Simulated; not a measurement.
**Mg3Ti: what symmetry allows forces and stress to be**

```
CELL_PARAMETERS angstrom
0.00000 3.45478 3.45478
3.45478 0.00000 3.45478
3.45478 3.45478 0.00000
ATOMIC_POSITIONS crystal
Mg 0.00000 0.00000 0.00000
Mg 0.25000 0.25000 0.25000
Mg 0.69573 0.80427 0.80427
Ti 0.50000 0.50000 0.50000
```

These are results of an electronic-structure code, DFT PBE, scalar-relativistic, plane waves, PAW, not measurements.

Plane waves to 420 eV, a k mesh through Γ of 10×10×10 on the computed 4-atom cell and Gaussian smearing (0.10 eV); no spin polarisation.

This distorted cell has space group Imm2, with 4 operations.

Without a calculation: in which directions can each atom feel a force?

A force must be left unchanged by every operation that keeps its atom in place, so it lies in the space that those operations leave fixed. Atoms that the group maps onto each other feel forces of one size.
| atom | site symmetry | operations at the site | equivalent to atom | allowed force (Cartesian) |
| --- | --- | --- | --- | --- |
| Mg1 | mm2 | 4 | 1 | along (1.00, 0.00, 0.00) |
| Mg2 | mm2 | 4 | 2 | along (1.00, 0.00, 0.00) |
| Mg3 | mm2 | 4 | 3 | along (1.00, 0.00, 0.00) |
| Ti4 | mm2 | 4 | 4 | along (1.00, 0.00, 0.00) |

That leaves 4 independent force components of 12, tied by 1 condition that the forces sum to zero, so 3 remain. A relaxation in this cell that keeps the symmetry moves the atoms in these directions alone.

And the stress tensor?

It must be invariant under the point group, which leaves 3 independent components: xz, xy vanish; yy = zz.

Do the computed values obey this?

Yes. Forces (eV/Å):
```
Mg1  0.613  0.000  0.000
Mg2  0.158  0.000  0.000
Mg3 -1.542  0.000  0.000
Ti4  0.771  0.000  0.000
```

Stress (GPa, compression positive, xx yy zz yz xz xy): 0.51 1.50 1.50 -0.16 0.00 0.00. The program imposes the same operations on density, forces and stress, so this confirms the analysis and is no independent test of the calculation.

Run time: the PBE single point behind this (4 atoms in its input) took 34 s (wall time) on one thread (processor not recorded). Command: `dft run input.yaml --threads 1 --pin off --max-ram 1331MiB --backend cpu --events-out ev --progress --plain --runs-dir out`. The program was a development build.
